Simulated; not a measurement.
Input:

MgTe:
```
CELL_PARAMETERS angstrom
      4.26457     0.00000     0.00000
      0.00000     4.26457     0.00000
      0.00000     0.00000     7.81600
ATOMIC_POSITIONS crystal
  Mg 0.00000 0.50000 0.00000
  Mg 0.50000 0.00000 0.50000
  Te 0.00000 0.00000 0.25000
  Te 0.00000 0.00000 0.75000
```

This is the PBE-relaxed structure.

Task: All from plane-wave PAW PBE, unless another level is named. Give the electron effective mass.

Result: 0.27, 0.37, 1.1 mₑ (principal values).

Task: Predict the band gap.

Result: 0.20 eV (indirect).

Task: And the formation energy from the elements (no fitted shifts)?

Result: -0.53 eV/atom.

Task: Predict the valence-band maximum.

Result: at M.

Task: Give the weight of the conduction-edge state by species (Voronoi cells).

Result: Mg 73 %, Te 27 %.

Space group P4_2/mmc. The cell is a constructed one: a structure type filled with these elements; neither database checked (COD, Materials Project) lists it. COD files the formula under space group No. 186, so this cell is another polymorph or a model. Whether it is the stable phase at ambient conditions was not checked. Symmetry was held in the PBE relaxation; whether a distortion lowers the energy is not shown. The references are the lowest solids computed at this level, not always the standard phases. Scalar-relativistic: spin–orbit coupling is off unless named, which matters more the heavier the elements.

Potentials: the later of the program's two PAW sets.
